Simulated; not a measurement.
An input:

Input:
```yaml
crystal:
  lattice:
    - [6.8443164812, 0.0, 0.0]
    - [-3.4221582406, 5.9273519443, 0.0]
    - [0.0, 0.0, 3.5696572578]
  atoms:
    - { symbol: C, position: [0.2071922067, 0.0, 0.0] }
    - { symbol: C, position: [0.4113889066, 0.0, 0.0] }
    - { symbol: C, position: [0.2071922067, 0.2071922067, 0.0] }
    - { symbol: C, position: [0.4113889066, 0.4113889066, 0.0] }
    - { symbol: C, position: [0.0, 0.2071922067, 0.0] }
    - { symbol: C, position: [0.0, 0.4113889066, 0.0] }
    - { symbol: C, position: [0.7928077933, 0.0, 0.0] }
    - { symbol: C, position: [0.5886110934, 0.0, 0.0] }
    - { symbol: C, position: [0.7928077933, 0.7928077933, 0.0] }
    - { symbol: C, position: [0.5886110934, 0.5886110934, 0.0] }
    - { symbol: C, position: [0.0, 0.7928077933, 0.0] }
    - { symbol: C, position: [0.0, 0.5886110934, 0.0] }
kpoints:
  mp_grid: { grid: [7, 7, 12] }
  band_path:
    path:
      - [[0.0, 0.0, 0.0], [0.5, 0.0, 0.0], [0.3333333333, 0.3333333333, 0.0], [0.0, 0.0, 0.0], [0.0, 0.0, 0.5], [0.5, 0.0, 0.5], [0.3333333333, 0.3333333333, 0.5], [0.0, 0.0, 0.5]]  # Γ-M-K-Γ-A-L-H-A
      - [[0.5, 0.0, 0.5], [0.5, 0.0, 0.0]]  # L-M
      - [[0.3333333333, 0.3333333333, 0.5], [0.3333333333, 0.3333333333, 0.0]]  # H-K
    npoints: 12
hamiltonian:
  xc: r2scan
  dispersion: d4
  pseudopotentials: { paw: { folder: ./paw }, kind: paw }
scf:
  n_extra_bands: 24
  convergence: { dr2_threshold: 0.0000000001 }
  occupations: { method: gaussian, width: 0.05 }
checkpoint: { write: metal.run }
output:
  forces: true
  stress: true
  eigenvalues: true
  cutoff_correction: 700 eV
  dos:
    e_range: [-15.0, 12.0]
    de: 0.05
    nscf_kmesh: { grid: [11, 11, 17] }
    projected: { site_lists: { cell: [C] } }
```

Task: How many symmetry operations and irreducible k-points will the run report?

Result: 24 operations, 56 of 588 k-points.

Task: With a cutoff of 500 eV, how many plane waves at Γ?

Result: 3649.

It took very roughly 4 core-minutes on shared server cores.

Space group P6/mmm. The start of the workflow was typed in or built on a structure type; the Crystallography Open Database copy checked does not list it. It is not the phase usual at ambient conditions (space group No. 194, 227). The r²SCAN+D4 relaxation kept the symmetry of its start. At this level the phase is mechanically unstable.

Potentials: the earlier of the program's two PAW sets. The files were generated under PBE; for other functionals the program regenerates the frozen cores, and for LDA and PBEsol the local potential too.

The program is a plane-wave DFT code.
